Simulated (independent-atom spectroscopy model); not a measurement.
# X-ray reflectivity of Ti / C / Zr / Si

Model calculation of the specular X-ray reflectivity by Parratt recursion with Névot-Croce roughness and Henke factors; no beam divergence or background; θ is the grazing angle of incidence, not 2θ. Photon energy 8047.8 eV; layers from the top.

```
layer  density (g/cm³)  thickness (nm)  roughness of its top (nm)
   Ti              4.1            39.9                       0.88
    C             2.15            15.5                       0.98
   Zr             5.76            28.9                       0.48
   Si             2.33       substrate                       0.25
```

```tsv
θ (°)	log₁₀ R
0.06	-0.02
0.07	-0.02
0.08	-0.02
0.09	-0.03
0.1	-0.03
0.11	-0.03
0.12	-0.04
0.13	-0.04
0.14	-0.04
0.15	-0.05
0.16	-0.05
0.17	-0.06
0.18	-0.06
0.19	-0.07
0.2	-0.07
0.21	-0.08
0.22	-0.09
0.23	-0.10
0.24	-0.12
0.25	-0.14
0.26	-0.17
0.27	-0.20
0.28	-0.29
0.29	-0.48
0.3	-0.89
0.31	-0.64
0.32	-0.61
0.33	-1.16
0.34	-1.35
0.35	-1.05
0.36	-1.23
0.37	-1.25
0.38	-1.68
0.39	-2.04
0.4	-1.23
0.41	-1.10
0.42	-1.35
0.43	-2.04
0.44	-2.56
0.45	-2.33
0.46	-2.10
0.47	-1.64
0.48	-1.41
0.49	-1.46
0.5	-1.84
0.51	-3.03
0.52	-2.48
0.53	-2.02
0.54	-2.05
0.55	-2.26
```

The reflectivity stays below one half from 0.29° on. Away from its ends the grid shows 5 minima deeper than 0.02 in log₁₀ R, and log₁₀ R is -2.3 at 0.55°.
